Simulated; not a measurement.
P on a S site in WS2

All numbers below come from DFT PBE+D3(BJ), scalar-relativistic, plane waves, PAW. (420 eV cutoff, 2×2×2 k-mesh, Gaussian smearing of 0.01 eV, collinear spin in charge 0 alone)

Host crystal, relaxed:

```
W S
1.0
     3.15414    0.00000    0.00000
    -1.57707    2.73157    0.00000
     0.00000    0.00000   12.14503
W S
2 4
Direct
  0.33333 0.66667 0.75020
  0.66667 0.33333 0.24980
  0.33333 0.66667 0.12014
  0.66667 0.33333 0.62054
  0.33333 0.66667 0.37946
  0.66667 0.33333 0.87986
```

Supercell of 42 atoms, rows in host cell vectors: -2 -3 0; 3 1 0; 0 0 1. Atoms relax at the host's cell, keeping the symmetry that the supercell leaves at the site. The cell is small, so energies carry finite-size errors of tenths of an eV. The host's Kohn–Sham gap is 0.88 eV.

Spin-orbit coupling is left out, which matters for the bands and energies of heavy elements.

Defect: P on a S site, charge -1.

Command:

```bash
dft run input.yaml --threads 4 --pin off --max-ram 10240MiB --backend cpu --events-out ev --progress --plain --runs-dir out
```

The input:

```yaml
crystal:
  lattice:
    - [-1.5770698836, -8.1946954965, 0.0]
    - [7.885349418, 2.7315651655, 0.0]
    - [0.0, 0.0, 12.1450302921]
  atoms:
    - { symbol: W, position: [0.4761904762, 0.0952380952, 0.7505383869] }
    - { symbol: W, position: [0.6190857597, 0.5236091396, 0.750874975] }
    - { symbol: W, position: [0.1905876434, 0.2379669394, 0.7508746774] }
    - { symbol: W, position: [0.7616662371, 0.9523428118, 0.750874975] }
    - { symbol: W, position: [0.333461632, 0.6669064183, 0.7508746774] }
    - { symbol: W, position: [0.9045221532, 0.3808409281, 0.7508746774] }
    - { symbol: W, position: [0.0478194318, 0.8097623343, 0.750874975] }
    - { symbol: W, position: [0.6662992088, 0.3330416239, 0.2489655759] }
    - { symbol: W, position: [0.8095238095, 0.7619047619, 0.2497945893] }
    - { symbol: W, position: [0.3806676277, 0.476302955, 0.2493995078] }
    - { symbol: W, position: [0.9527781844, 0.1907609437, 0.2493995078] }
    - { symbol: W, position: [0.5238852723, 0.9051293626, 0.2489655759] }
    - { symbol: W, position: [0.0951256164, 0.618650387, 0.2493995078] }
    - { symbol: W, position: [0.2383869475, 0.0475432992, 0.2489655759] }
    - { symbol: P, position: [0.4761904762, 0.0952380952, 0.1162773782] }
    - { symbol: S, position: [0.6189454562, 0.5238824434, 0.1201144497] }
    - { symbol: S, position: [0.1908250087, 0.238023683, 0.1198983157] }
    - { symbol: S, position: [0.7620798443, 0.9524831153, 0.1201144497] }
    - { symbol: S, position: [0.3334048885, 0.66708704, 0.1198983157] }
    - { symbol: S, position: [0.9043415314, 0.3806035627, 0.1198983157] }
    - { symbol: S, position: [0.0475461281, 0.8093487271, 0.1201144497] }
    - { symbol: S, position: [0.6667408065, 0.3334085361, 0.62106231] }
    - { symbol: S, position: [0.8095238095, 0.7619047619, 0.6213336233] }
    - { symbol: S, position: [0.3809696679, 0.4762194987, 0.6213384121] }
    - { symbol: S, position: [0.9523926879, 0.1904589036, 0.6213384121] }
    - { symbol: S, position: [0.5238105867, 0.9046877649, 0.62106231] }
    - { symbol: S, position: [0.0952090728, 0.6190358835, 0.6213384121] }
    - { symbol: S, position: [0.2380200353, 0.0476179847, 0.62106231] }
    - { symbol: S, position: [0.4761904762, 0.0952380952, 0.3784422659] }
    - { symbol: S, position: [0.6181855491, 0.5239936027, 0.3788017318] }
    - { symbol: S, position: [0.190729704, 0.2388784994, 0.3787555426] }
    - { symbol: S, position: [0.7629509107, 0.9532430223, 0.3788017318] }
    - { symbol: S, position: [0.3325500721, 0.6661369189, 0.3787555426] }
    - { symbol: S, position: [0.9052916525, 0.3806988674, 0.3787555426] }
    - { symbol: S, position: [0.0474349688, 0.8084776607, 0.3788017318] }
    - { symbol: S, position: [0.6659701332, 0.3324254888, 0.8806572748] }
    - { symbol: S, position: [0.8095238095, 0.7619047619, 0.880358662] }
    - { symbol: S, position: [0.3810244603, 0.4762396328, 0.8803422586] }
    - { symbol: S, position: [0.9523580297, 0.1904041112, 0.8803422586] }
    - { symbol: S, position: [0.5235982128, 0.9054584382, 0.8806572748] }
    - { symbol: S, position: [0.0951889386, 0.6190705417, 0.8803422586] }
    - { symbol: S, position: [0.2390030826, 0.0478303586, 0.8806572748] }
  host:
    lattice:
      - [3.1541397672, 0.0, 0.0]
      - [-1.5770698836, 2.7315651655, 0.0]
      - [0.0, 0.0, 12.1450302921]
    atoms:
      - { symbol: W, position: [0.3333333333, 0.6666666667, 0.7501964938] }
      - { symbol: W, position: [0.6666666667, 0.3333333333, 0.2498035062] }
      - { symbol: S, position: [0.3333333333, 0.6666666667, 0.1201425056] }
      - { symbol: S, position: [0.6666666667, 0.3333333333, 0.6205429627] }
      - { symbol: S, position: [0.3333333333, 0.6666666667, 0.3794570373] }
      - { symbol: S, position: [0.6666666667, 0.3333333333, 0.8798574944] }
total_charge: -1
basis:
  ecutwfc: 420
  xc_grid: 2
kpoints:
  mp_grid: { grid: [2, 2, 2], shift: [0.0, 0.0, 0.0] }
hamiltonian:
  xc: pbe
  dispersion: d3bj
scf:
  occupations: { method: gaussian, width: 0.01 }
output:
  forces: true
  stress: false
  eigenvalues: true
  charged_corrections:
    defect_position: [0.47619048, 0.0952381, 0.12014251]
    epsilon: [[14.1706, 0.0, 0.0], [0.0, 14.1706, 0.0], [0.0, 0.0, 6.6521]]
  write_density: true
  write_potential: true
  elf: true
  volumetric_format: npy
relax:
  adjacent_minimum: "off"
  f_tol: 0.025
  max_steps: 45
```

From the output:

```
Warning: RAYON_NUM_THREADS=4 ignored (pool sized by the plan → 4); use --threads N
Crystal: 42 atoms, lattice volume = 732.469 Å³
Basis set: ecut = 420 eV, 14321 PW (Γ), exchange–correlation on 120×120×180 points (8 copies of the dense FFT grid, shifted against one another)
Bands: 224, of which v1, the nominal top of the filled ones, is band 182 counted from 1 (181 counted from 0)
Symmetry: 3 space group operations
Space group: P3 (ITA 143), of the structure as read, at distance tolerance 9.0e-5 Å
k-points: 4 of 8
relax step   1: F+E_penalty+E_count = -170537.45698497 eV  Δ(F+E_penalty+E_count) = +0.000e0 eV  max|allowed force component| = 4.107e-1 eV/Å  Δτ_max = 0.0000 Å
relax step   2: F+E_penalty+E_count = -170537.44102824 eV  Δ(F+E_penalty+E_count) = +1.596e-2 eV  max|allowed force component| = 1.992e-1 eV/Å  Δτ_max = 0.0656 Å
relax step   3: F+E_penalty+E_count = -170537.46631085 eV  Δ(F+E_penalty+E_count) = -9.326e-3 eV  max|allowed force component| = 5.669e-2 eV/Å  Δτ_max = 0.0250 Å
relax step   4: F+E_penalty+E_count = -170537.46716213 eV  Δ(F+E_penalty+E_count) = -8.513e-4 eV  max|allowed force component| = 7.442e-3 eV/Å  Δτ_max = 0.0055 Å
SCF converged after 6 iterations
Free energy (F): -170537.467162 eV
E sigma→0 (E₀):  -170537.467162 eV
Fermi energy:    12.713144 eV
```

The relaxation gained 0.01 eV in 4 steps. The run took 62 s on 4 threads of Arm Neoverse V2 (shared host), peak memory 3.1 GiB.